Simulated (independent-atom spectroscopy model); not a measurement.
## Angle-resolved photoemission from 2.2 nm BN on Si

Calculated: angle-resolved photoelectron peak ratio of a uniform film on a substrate, with effective attenuation lengths from TPP-2M inelastic mean free paths (nominal band gaps) corrected for elastic scattering by the single-scattering albedo, Dirac-Hartree-Slater cross sections, magic-angle geometry in the dipole approximation. Angles are from the surface normal. Film BN (1.95 g/cm³) on Si (2.33 g/cm³), photon energy 1253.6 eV, peaks N 1s (film) and Si 2s (substrate).

Attenuation lengths: 2.35 nm for the film peak in the film, 2.92 nm for the substrate peak in the film and 2.33 nm in the substrate.

The ratio is R = R∞·[1 − exp(−d/(L_f cos θ))]/exp(−d/(L_s cos θ)), with L_f and L_s the first two lengths and R∞ = 1.978 the ratio of the bulk signals, which holds the third.

| emission angle (°) | film/substrate ratio |
| --- | --- |
| 0 | 2.55 |
| 10 | 2.61 |
| 20 | 2.78 |
| 30 | 3.12 |
| 40 | 3.73 |
| 45 | 4.21 |
| 50 | 4.90 |
| 55 | 5.92 |
